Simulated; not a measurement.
An input:

Input:
```yaml
crystal:
  lattice:
    - [-1.4789994186, 1.4789994186, 1.4789994186]
    - [1.4789994186, -1.4789994186, 1.4789994186]
    - [1.4789994186, 1.4789994186, -1.4789994186]
  atoms:
    - { symbol: V, position: [0.0, 0.0, 0.0] }
kpoints:
  mp_grid: { grid: [19, 19, 19] }
  band_path:
    path:
      - [[0.0, 0.0, 0.0], [0.5, -0.5, 0.5], [0.0, 0.0, 0.5], [0.0, 0.0, 0.0], [0.25, 0.25, 0.25], [0.5, -0.5, 0.5]]  # Γ-H-N-Γ-P-H
      - [[0.25, 0.25, 0.25], [0.0, 0.0, 0.5]]  # P-N
    npoints: 18
basis: { xc_grid: 2 }
hamiltonian:
  xc: pbesol
  pseudopotentials: { kind: paw }
scf:
  n_extra_bands: 8
  convergence: { dr2_threshold: 0.0000000001 }
  occupations: { method: gaussian, width: 0.1 }
checkpoint: { write: metal.run }
output:
  forces: true
  stress: true
  eigenvalues: true
  cutoff_correction: 700 eV
  dos:
    e_range: [-15.0, 12.0]
    de: 0.05
    nscf_kmesh: { grid: [29, 29, 29] }
    projected: { site_lists: { cell: [V] } }
```

Q: How many symmetry operations and irreducible k-points will the run report?

A: 48 operations, 220 of 6859 k-points.

Q: With a cutoff of 420 eV, how many plane waves at Γ?

A: 249.

It took about 13 core-seconds (a rough figure) on shared server cores.

Space group Im-3m (bcc (W type)). Symmetry was held in the PBEsol relaxation. The run is not spin-polarised.

Potentials: the later of the program's two PAW sets.

The program is a plane-wave DFT code.
